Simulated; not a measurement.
# ThSiAu: computed DOS

```cif
data_structure
_symmetry_space_group_name_H-M 'P-6m2'
_symmetry_Int_Tables_number 187
_cell_length_a 4.2840
_cell_length_b 4.2840
_cell_length_c 4.2047
_cell_angle_alpha 90.000
_cell_angle_beta 90.000
_cell_angle_gamma 120.000
_cell_volume 66.83
loop_
_atom_site_label
_atom_site_type_symbol
_atom_site_symmetry_multiplicity
_atom_site_Wyckoff_symbol
_atom_site_fract_x
_atom_site_fract_y
_atom_site_fract_z
_atom_site_occupancy
Th1 Th 1 a 0.00000 0.00000 0.00000 1
Si1 Si 1 d 0.33333 0.66667 0.50000 1
Au1 Au 1 f 0.66667 0.33333 0.50000 1
```

The runs use the primitive cell with vectors (4.284, 0.000, 0.000), (-2.142, 3.710, 0.000), (0.000, 0.000, 4.205) Å, to which the k mesh refers.

Structure from Materials Project entry mp-9164 (possibly hypothetical), not relaxed further.

No spin–orbit coupling, which matters for the heavy atoms here.

Level of theory: DFT, PBEsol, all-electron LAPW, scalar-relativistic.

The runs use a Γ-centred 9×9×8 k mesh, Fermi–Dirac smearing of 0.03 eV, basis error target 1 meV/atom, no spin polarisation.

Q: Which of the resolved shells contributes most within 0.3 eV of the Fermi level?

A: Th 6d, with 60 % of all states there; Th 5f follows with 12 %.

Q: Where is the centre of the filled Au 5d states between -14 eV and the top of the filled states?

A: -5.26 eV from the Fermi level.

Q: Tabulate the density of states.

A: States per eV and cell, averaged over 0.4 eV, from -5.8 to 2.4 eV, with energies (bin centres) from the Fermi level; empty bins are left out. The partial columns, the largest 4 alone, are projections on Löwdin-orthogonalised atomic shells (those that the program's projection atoms carry: the occupied ones and, for some elements, an empty d or f shell; other empty shells have no column), summed over atoms of an element. Weights on diffuse s and p shells depend on that basis and aren't pure angular character.
```
E (eV)  total  Th 5f  Au 5d  Th 6d  Si 3p
  -5.7   5.03   0.03   4.18   0.19   0.42
  -5.3   9.08   0.08   8.05   0.37   0.26
  -4.9   2.75   0.02   2.23   0.15   0.06
  -4.5   2.67   0.03   1.82   0.26   0.10
  -4.1   1.73   0.03   0.77   0.27   0.23
  -3.7   0.73   0.02   0.20   0.14   0.14
  -3.3   0.83   0.03   0.18   0.18   0.20
  -2.9   0.69   0.03   0.12   0.15   0.21
  -2.5   0.75   0.03   0.10   0.17   0.30
  -2.1   2.17   0.08   0.24   0.54   0.97
  -1.7   1.56   0.09   0.18   0.43   0.65
  -1.3   2.11   0.13   0.21   0.63   0.94
  -0.9   2.67   0.20   0.23   0.90   1.16
  -0.5   1.59   0.15   0.10   0.74   0.41
  -0.1   2.67   0.27   0.13   1.62   0.28
   0.3   1.62   0.35   0.07   0.93   0.10
   0.7   0.25   0.11   0.01   0.09   0.02
   1.1   2.17   1.20   0.10   0.57   0.13
   1.5   4.76   3.25   0.18   0.79   0.21
   1.9  10.29   8.58   0.18   1.03   0.14
   2.3  13.88  12.87   0.10   0.63   0.11
```

Timing: a run of the calculation behind this (3 atoms in its input) took 2.8 min (wall time) on one thread (processor not recorded). The program was a development build.
